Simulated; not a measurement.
Here is the system:

Ga₂O₃:
```
CELL_PARAMETERS angstrom
      6.13940     1.52370     0.00000
     -6.13940     1.52370     0.00000
     -1.37692     0.00000     5.64419
ATOMIC_POSITIONS crystal
  Ga 0.34125 0.65875 0.68554
  Ga 0.65875 0.34125 0.31446
  Ga 0.90955 0.09045 0.20471
  Ga 0.09045 0.90955 0.79529
  O  0.50375 0.49625 0.74406
  O  0.49625 0.50375 0.25594
  O  0.82678 0.17322 0.43724
  O  0.17322 0.82678 0.56276
  O  0.16525 0.83475 0.10946
  O  0.83475 0.16525 0.89054
```

This is the PBEsol-relaxed structure. x, y and z are the axes in which the lattice vectors are written.

### Question
All from PBEsol in a plane-wave PAW code, unless another level is named. Predict the Born charges (a third of the trace).

### Answer
Ga +2.90 to +3.27, O -2.17 to -1.98 e.

### Question
Give the electronic dielectric constant ε∞ (DFPT).

### Answer
4.10 (xx), 4.20 (yy), 4.21 (zz).

Space group C2/m. The cell was relaxed with PBEsol under the symmetry of its start. Scalar-relativistic: spin–orbit coupling is off unless named, which matters more the heavier the elements.

Potentials: the earlier of the program's two PAW sets. The files were generated under PBE; for other functionals the program regenerates the frozen cores, and for LDA and PBEsol the local potential too.
